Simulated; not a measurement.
BaTiO3 in space group P4mm (No. 99; Ba on 1b, Ti on 1a, O on 2c, O on 1a), PBEsol in a plane-wave PAW code, all energies at zero smearing, with the estimated change up to a 700 eV cutoff added, with one set of potentials and settings (totals compare only within such a set). Cell of 5 atoms (1 Ba, 1 Ti, 3 O): -10027.655 eV.

| element | reference phase | E (eV/atom) |
|---|---|---|
| Ba | Im-3m, 1 atoms in the cell | -5862.7577 |
| Ti | P6/mmm, 3 atoms in the cell | -2473.9163 |
| O | C2/m, 4 atoms in the cell, spin-polarised | -558.3609 |

Formation energy per atom, worked out: (-10027.655 − 1×(-5862.7577) − 1×(-2473.9163) − 3×(-558.3609))/5 = -3.180 eV/atom (-307 kJ per mol of atoms), at 0 K, without zero-point energy or fitted corrections.

The PBEsol relaxation kept the symmetry of its start. No spin polarisation was allowed. The references are the lowest solids computed at this level, not always the standard phases (solids in place of the gases). Scalar-relativistic: spin–orbit coupling is off unless named, which matters more the heavier the elements.

Potentials: the earlier of the program's two PAW sets. The files were generated under PBE; for other functionals the program regenerates the frozen cores, and for LDA and PBEsol the local potential too.
